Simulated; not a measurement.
An input:

```yaml
crystal:
  lattice:
    - [-3.0178821587, 3.0540999435, 1.608980831]
    - [3.0540999435, -3.0178821587, 1.608980831]
    - [2.9955553012, 2.9955553012, -1.5426478917]
  atoms:
    - { symbol: Bi, position: [0.9996455098, 0.0003544902, 1.0] }
    - { symbol: Bi, position: [0.7503544902, 0.2496455098, 0.5] }
hamiltonian:
  xc: r2scan
  pseudopotentials:
    kind: paw
    paw:
      Bi: "pseudopotentials/Bi.paw"
basis:
  ecutwfc: 500
  fft_grid_basis: typed
kpoints:
  mp_grid: { grid: [12, 12, 8], shift: [0, 0, 0] }
magnetization:
  spin_polarized: false
scf:
  occupations: { method: fermi_dirac, width: 0.1 }
  lower_state_search: "off"
output:
  stress: true
```

Output

```
Engine: dft, x86_64-unknown-linux-gnu
Pseudopotentials: kind: paw
Pseudopotential: Bi, paw, valence charge 15, recommended cutoff 500 eV (meta_gga) 
Functional definition: r2SCAN
  parameter k0 = 0.174
  parameter k1 = 0.065
  parameter a1 = 4.9479
  exchange = r2scan_x(k0 = k0, k1 = k1, a1 = a1)
  correlation = r2scan_c
Crystal: 2 atoms, lattice volume = 58.871 Å³
Basis set: ecut = 500 eV, 1505 PW (Γ), exchange–correlation on 144×144×144 points (64 copies of the dense FFT grid, shifted against one another)
Bands: 19, of which v1, the nominal top of the filled ones, is band 15 counted from 1 (14 counted from 0)
Symmetry: 4 space group operations
Space group: C2/c (ITA 15), of the structure as read, at distance tolerance 3.9e-5 Å
k-points: 320 of 1152
Non-local potential: Bi, projectors of the file, l = 0: 2, l = 1: 2, l = 2: 2, l = 3: 2
PAW form: soft (Blöchl's): semilocal exchange-correlation on the pseudo side does not see the compensation charge
PAW frozen core: Bi, regenerated for the run's functional (the file was generated under x = pbe(κ = 0.804, μ = 0.2195149727645171), c = pbe(β = 0.06672455060314922))
PAW one-centre angular grid: Bi, 590 points (default); XC on 160 Gauss nodes
Initial density: superposition of atomic densities (neutral atoms: chi_scale 0, normalization atom), corrected by the library's trained network
Initial wavefunctions: pseudopotential atomic-orbital guess
Functional: x = r2scan, c = r2scan; τ floored in thin density (d = 2e-4 eV/Å³)
SCF iter   1: F=-24821.733831 eV  HF=-24821.718662 eV  |F-HF|=1.52e-2  |Δ(HF+E_count)|=         —  Δρ=3.31e-3  dr2=6.17e-3  dr2_τ=6.05e-4  ethr=1.77e-3  ⟨swp⟩=6.0  Hψ=29885  notcnv=0
SCF iter   2: F=-24821.736964 eV  HF=-24821.736522 eV  |F-HF|=4.42e-4  |Δ(HF+E_count)|=   1.79e-2  Δρ=2.08e-3  dr2=3.04e-3  dr2_τ=5.46e-5  ethr=2.06e-5  ⟨swp⟩=2.9  Hψ=16248  notcnv=0  defer=8
SCF iter   3: F=-24821.737573 eV  HF=-24821.737506 eV  |F-HF|=6.77e-5  |Δ(HF+E_count)|=   9.83e-4  Δρ=5.99e-4  dr2=3.32e-4  dr2_τ=5.99e-6  ethr=1.01e-5  ⟨swp⟩=2.0  Hψ=9099  notcnv=0  defer=8
SCF iter   4: F=-24821.737604 eV  HF=-24821.737600 eV  |F-HF|=4.12e-6  |Δ(HF+E_count)|=   9.41e-5  Δρ=1.63e-4  dr2=1.97e-5  dr2_τ=2.81e-7  ethr=1.11e-6  ⟨swp⟩=2.4  Hψ=9898  notcnv=0  defer=8
SCF iter   5: F=-24821.737599 eV  HF=-24821.737599 eV  |F-HF|=1.30e-7  |Δ(HF+E_count)|=   9.13e-7  Δρ=2.29e-5  dr2=2.74e-7  dr2_τ=8.34e-9  ethr=6.55e-8  ⟨swp⟩=2.0  Hψ=7345  notcnv=0  defer=8
SCF iter   6: F=-24821.737599 eV  HF=-24821.737599 eV  |F-HF|=5.56e-9  |Δ(HF+E_count)|=   1.57e-7  Δρ=5.86e-6  dr2=2.27e-8  dr2_τ=7.00e-10  ethr=3.33e-10  ⟨swp⟩=5.0  Hψ=23615  notcnv=0
SCF 1 converged in 6 iterations: F = -24821.737599 eV  dr2 = 2.27e-8
SCF converged after 6 iterations
Free energy (F): -24821.737599 eV
Harris-Foulkes:  -24821.737599 eV  (|F-HF|=5.56e-9)
Internal energy: -24821.704080 eV  (E = F + TS)
E sigma→0 (E₀):  -24821.720839 eV
Entropy (-TS):   -0.033519 eV (-16.760 meV/atom)
Fermi energy:    12.614317 eV
--- Per-component energies (eV) ---
  E_band       = -159.798869
  E_kinetic    = 606.534287
  E_local      = -2781.515975  (includes V_loc(G=0)·N_el)
  E_nonlocal   = 1122.064914
  E_hartree    = 888.891982
  E_xc         = -283.328293
  E_vxc        = -315.339369  (∫ρ·V_xc dr)
  E_paw        = -21377.229778  (= ΣΔE_a)
  E_vpaw       = -591.075375  (= ΣTr[D̂ρ^β])
  E_aug_tail   = -0.000536  (compensation charges beyond the density's cutoff)
  E_vtau       = 21.752001  (kinetic-family band-sum trace: ∫τ·v_τ [+ j·A + Jᵃ·Aᵃ] dr)
  E_ewald      = -2998.871775
  E_core_change = 1.751094  (= ΣΔE_core)
  E_smearing   = -0.033519  (= −TS)
  E_closure    = -0.000000  (closes the sum)
  Σ components = -24821.737599   (vs F -24821.737599, Δ=0.00e0)
--- Stress (GPa, compression-positive) ---
        9.098403       0.213182      -0.174451
        0.213182       9.098403      -0.174451
       -0.174451      -0.174451       9.222070
  P = ⅓ Tr σ = 9.1396 GPa (91.396 kbar)
```

Command:

```sh
dft run input.yaml --threads 1 --pin off --max-ram 3584MiB --backend cpu --events-out ev --progress --plain --runs-dir out
```

On 1 thread of Intel(R) Xeon(R) Platinum 8259CL CPU @ 2.50GHz (Skylake/Cascade Lake) (shared host) this took about 52 s of wall time and 51 s of CPU time.
